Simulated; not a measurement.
In plane-wave PAW PBEsol, Na₂PdC₂ in the trigonal phase (P-3m1; Na on 2d, Pd on 1a, C on 2c) relaxes to a = 4.453 Å, c = 5.216 Å. Its formation energy from the elements is 0.093 eV/atom, with no fitted shifts.

The Kohn–Sham gap is 0.72 eV (indirect). The valence maximum lies at A and the conduction minimum at L (3 equivalent valleys). HSE06 on the same cell gives 1.50 eV. Gap from PBEsol with spin–orbit coupling: 0.65 eV. Electrons at the band edge weigh 0.13, 0.20, 0.76 mₑ (principal values).

The bulk modulus is 33.3 GPa. The relaxed-ion elastic constants in GPa are C11 = 47.2, C12 = 20.7, C13 = 16.2, C14 = 6.2, C33 = 379, C44 = 9.3.

The first step of the workflow began from a Materials Project structure, measured or hypothetical; the Crystallography Open Database copy checked does not list it. Whether it is the stable phase at ambient conditions was not checked. The PBEsol relaxation kept the symmetry of its start; whether a distortion lowers the energy is not shown. The run is not spin-polarised. The references are the lowest solids computed at this level, not always the standard phases. Spin–orbit coupling is left out wherever it is not named.

Potentials: the later of the program's two PAW sets.
